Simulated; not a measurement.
Monolayer Bi (flat triangular-type, P6/mmm in the vacuum cell, 1 atoms) is relaxed with DFT-r²SCAN+D4 with PAW potentials. What in-plane lattice constant results?

a = 3.267 Å.

Electronic character: metallic. Work function: 4.50 eV. Gap with spin–orbit coupling: none.

The layer was typed in or built on a layer type; whether it exists free-standing was not checked. It is flat by the symmetry kept. Symmetry was held in the r²SCAN+D4 relaxation; its stability against distortions is not shown here. The pairwise dispersion correction was not fitted to metals. Scalar-relativistic: spin–orbit coupling is off unless named, which matters more the heavier the elements.

Potentials: the later of the program's two PAW sets.
